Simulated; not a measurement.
A starting guess for SnSe₂:

```xyz
3
Lattice="3.8125 0.0000 0.0000 -1.9062 3.3017 0.0000 0.0000 0.0000 6.1503" Properties=species:S:1:pos:R:3 pbc="T T T"
Sn     0.0000     0.0000     0.0000
Se     0.0000     2.2011     1.5499
Se     1.9062     1.1006     4.6004
```

Task: What pressure and largest force component does DFT-PBE with PAW potentials find here?

Result: 4.6 GPa and 0.55 eV/Å.

Task: Cell and atoms are relaxed under the start's symmetry. What changes?

Result: The volume grows by 17.7 % and the energy changes by -30 meV/atom; space group P-3m1. Structure at the end of this first relaxation, on a coarse k-mesh:
```xyz
3
Lattice="3.8738 0.0000 0.0000 -1.9369 3.3548 0.0000 0.0000 0.0000 7.0130" Properties=species:S:1:pos:R:3 pbc="T T T"
Sn     0.0000     0.0000     0.0000
Se     0.0000     2.2365     1.5935
Se     1.9369     1.1183     5.4195
```

Symmetry was held in the PBE relaxation. A crystal of weakly bound layers computed without a dispersion correction: the cell and the soft elastic constants depend strongly on that. Spin–orbit coupling is left out wherever it is not named.

Potentials: the later of the program's two PAW sets.
